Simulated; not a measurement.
## How far is this B₂Pd from the hull?

The calculation used DFT PBE, scalar-relativistic, plane waves, PAW. All cells share a 420 eV cutoff and Γ-centred k meshes spaced about 0.3 Å⁻¹ or finer (0.25 for metals, 2π included). No spin polarisation.

Formation energies are uncorrected and refer to the elements' standard structures at the same level.

All energies are static (0 K, no zero-point motion).

The competitors are the elements and 7 reference phases of this chemical system (from databases or known types: B2Pd5, B3Pd16, BPd2, BPd3, BPd4, BPd5, BPd6), relaxed at the same level; other known phases may be missing.

The candidate was reached from: random cell.

```
CELL_PARAMETERS angstrom
1.49253 0.86171 3.77177
-1.49253 0.86171 3.77177
0.00000 -1.72342 3.77177
ATOMIC_POSITIONS crystal
B 0.69043 0.69043 0.69043
B 0.30957 0.30957 0.30957
Pd 0.50000 0.50000 0.50000
```

Task: Where does it stand against these competitors?

Result: Not stable. Its formation energy is 0.161 eV/atom. The lowest competing mixture at this composition is this:

```tsv
phase	space group	source	share of atoms	ΔE_f (eV/atom)
B	-	element	0.5000	0.000
BPd2	Pnnm (No. 58)	COD	0.5000	-0.275
```

The mixture lies at -0.138 eV/atom, and the candidate lies 0.30 eV/atom above it. The candidate matches no cell in the subsets of the Crystallography Open Database and the Materials Project at hand. A phase this far over the hull is unlikely to be made. It holds B–B nets (shortest 1.81 Å).
